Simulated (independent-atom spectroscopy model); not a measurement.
## Mn₂CrSe₃: ion backscattering

Material: Mn₂CrSe₃, density 5.69 g/cm³ (from a DFT-relaxed cell). Calculated for a thin film: kinematic factor at the mean atomic weight, Rutherford cross section in the laboratory frame with L'Ecuyer screening, area = atoms × cross section. Energy loss, isotope splitting and nuclear resonances are left out, resolution is ideal, and atoms about as light as the ion give no peak.

Conditions: 0.3 MeV ¹H ions, scattering angle 120°.

```tsv
energy (keV)	assignment	relative intensity	kinematic factor	cross section (b/sr)
283.1	Cr	16.7	0.9435	14.6
283.9	Mn	36.3	0.9465	15.8
288.7	Se	100.0	0.9625	29.0
```
